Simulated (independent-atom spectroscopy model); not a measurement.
Simulated ion backscattering from a thin film (Rutherford cross sections with L'Ecuyer screening, mean atomic weights, no energy loss or resonances); ideal resolution, and atoms about as light as the ion give no peak. Conditions: 0.2 MeV ¹H ions, scattering angle 165°.

Problem. Which composition gives this spectrum?

```
energy (keV)  relative intensity
       138.5                0.42
       192.4               100.0
       195.5                80.2
```

In this model the signal per atom, relative to the largest, is 0.00525 for the peak at 138.5, 0.416 for the peak at 192.4, 1.00 for the peak at 195.5.

A. LuB₄Rh
B. LuB₂Rh₃
C. LuBRh₃
D. Lu₂B₆Rh₉

Solution. C. Assignments: 138.5 B, 192.4 Rh, 195.5 Lu. Intensity over signal per atom gives B 0.42/0.00525 ≈ 80, Rh 100.0/0.416 ≈ 240, Lu 80.2/1.00 ≈ 80, in the ratio 1 : 3 : 1.
